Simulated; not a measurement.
HfSiSe, in the lowest among the structures calculated here: P4/nmm, origin choice 1 (No. 129), tP6; a = b = 3.576 Å, c = 8.256 Å, α = β = γ = 90.00°; Hf 2c (0.500, 0.000, 0.255); Si 2a (0.000, 0.000, 0.000); Se 2c (0.000, 0.500, 0.379). These are PBEsol (plane waves to 420 eV, PAW, scalar-relativistic) values and carry that method's errors. Element references, the lowest calculated here: Hf (P6₃/mmc), Se (P3₁21), Si (Fd-3m).

Question: Estimate the formation energy of this P4/nmm form of HfSiSe from the elements that PBEsol returns for this input.

Answer: -1.08 eV/atom.

Static energies, no anion corrections, no zero-point energy. Values are rounded to 0.01 eV/atom. Spin-orbit coupling is missing from these energies, which matters for elements this heavy. The compounds carry no spin polarisation.
